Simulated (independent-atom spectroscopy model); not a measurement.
# Angle-resolved photoemission from 1.9 nm Ir on Al₂O₃

Model calculation of the angle-resolved photoelectron peak ratio of a uniform film on a substrate, with effective attenuation lengths from TPP-2M inelastic mean free paths (nominal band gaps) corrected for elastic scattering by the single-scattering albedo, Dirac-Hartree-Slater cross sections, magic-angle geometry in the dipole approximation. Angles are from the surface normal. Film Ir (20.02 g/cm³) on Al₂O₃ (3.95 g/cm³), photon energy 9251.7 eV, peaks Ir 3p3/2 (film) and Al 1s (substrate).

Attenuation lengths: 4.76 nm for the film peak in the film, 5.40 nm for the substrate peak in the film and 12.7 nm in the substrate.

The ratio is R = R∞·[1 − exp(−d/(L_f cos θ))]/exp(−d/(L_s cos θ)), with L_f and L_s the first two lengths and R∞ = 3.735 the ratio of the bulk signals, which holds the third.

| emission angle (°) | film/substrate ratio |
| --- | --- |
| 0 | 1.75 |
| 10 | 1.78 |
| 20 | 1.88 |
| 30 | 2.07 |
| 40 | 2.40 |
| 45 | 2.65 |
| 50 | 2.99 |
| 55 | 3.46 |
